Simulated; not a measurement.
## Does relaxation matter for the field gradients of PbS with an S vacancy?

Start: a supercell of PbS (rock salt type, Fm-3m) built from a structure deposited in the COD (the entry's cell lengths or inner coordinates differ somewhat from later room-temperature determinations), with all atoms left at the host's positions.

Space group Fm-3m (No. 225); a = 17.7945 Å.

| site | Wyckoff | site symmetry | x | y | z |
| --- | --- | --- | --- | --- | --- |
| Pb1 | 32f | .3m | 0.3333 | 0.8333 | 0.8333 |
| Pb2 | 24e | 4m.m | 0.5000 | 0.0000 | 0.8333 |
| Pb6 | 48h | m.m2 | 0.8333 | 0.1667 | 0.0000 |
| Pb27 | 4a | m-3m | 0.0000 | 0.5000 | 0.5000 |
| S28 | 48i | m.m2 | 0.6667 | 0.1667 | 0.0000 |
| S31 | 32f | .3m | 0.8333 | 0.1667 | 0.1667 |
| S41 | 24e | 4m.m | 0.0000 | 0.5000 | 0.3333 |

One atom of each set is listed; the run and its k-mesh use a cell of 53 atoms with edges of 12.58, 12.58, 12.58 Å.

All values are calculated (DFT, PBE, plane waves and PAW, scalar-relativistic, 420 eV cutoff, Γ-centred 2×2×2 k-points, Fermi–Dirac smearing 0.01 eV, cell charge +2), not measured.

The largest force at the start is 0.33 eV/Å. Relaxing the ions at fixed cell moves them by 0.154 Å at most (atom 5, Pb) and 0.061 Å rms.

```csv
site,moved (Å),first shell before,first shell after,V_zz before (10²¹ V/m²),η before
Pb1,0.026,6 S at 2.97 Å,6 S at 2.96–2.98 Å,0.067,0.00
Pb2,0.154,5 S at 2.97 Å,5 S at 2.78–2.96 Å,3.46,0.00
Pb6,0.058,6 S at 2.97 Å,6 S at 2.94–3.01 Å,-1.83,0.15
S28,0.017,6 Pb at 2.97 Å,6 Pb at 2.94–2.98 Å,0.39,0.50
S31,0.014,6 Pb at 2.97 Å,6 Pb at 2.96 Å,0.023,0.00
S41,0.035,6 Pb at 2.97 Å,6 Pb at 2.78–3.01 Å,3.01,0.00
```

**Question.** How do the gradients change?

**Answer.** 

| site | V_zz after | η after | change of V_zz |
| --- | --- | --- | --- |
| Pb1 | 0.13 | 0.00 | +0.06 |
| Pb2 | 0.80 | 0.00 | -2.66 |
| Pb6 | -2.48 | 0.24 | -0.65 |
| S28 | 1.07 | 0.74 | +0.68 |
| S31 | -0.20 | 0.00 | -0.22 |
| S41 | 4.69 | 0.00 | +1.68 |

The largest change of V_zz is on Pb2, from 3.46 to 0.80. In per cent, |V_zz| changes by -77 to +36 on Pb, +56 on S (all sites that start above 0.5). Where |V_zz| stays above 0.1 and the axes keep their order, η moves most on S28, from 0.50 to 0.74. On Pb6 V_xx and V_yy change places (or their axes turn by over 50°), so the two values of η hide a larger change. V_zz changes sign on S31 (same axis). Sites without a gradient aren't listed.

The defect repeats with the cell of 53 atoms, so it feels its images: sites between two images don't show the values beside a lone defect, and zeros or small values of η there can come from the images' arrangement. A uniform background compensates the cell's charge. Spin–orbit coupling is left out, which by the program's warning shifts gradients at and beside heavy atoms such as Pb by some per cent, and by up to a factor of two.
Before: With a gap of 0.1 eV on this mesh, small gradients can still move by 0.1 × 10²¹ V/m² or more as the k-mesh gets denser. The neighbours have not yet relaxed around the defect (largest force 0.33 eV/Å), so a real crystal will differ.
After: With a gap of 0.2 eV on this mesh, small gradients can still move by 0.1 × 10²¹ V/m² or more as the k-mesh gets denser.

Timing: of two timed runs behind this (inputs of 53 atoms), the shorter took 60 s of wall time and the longer 5.5 min, on 4 threads of Arm Neoverse V1. Launch command: `dft run input.yaml --threads 4 --pin off --max-ram 8192MiB --backend cpu --events-out ev --progress --plain --runs-dir out`. The machines were shared, so the times are rough. The program was a development build.
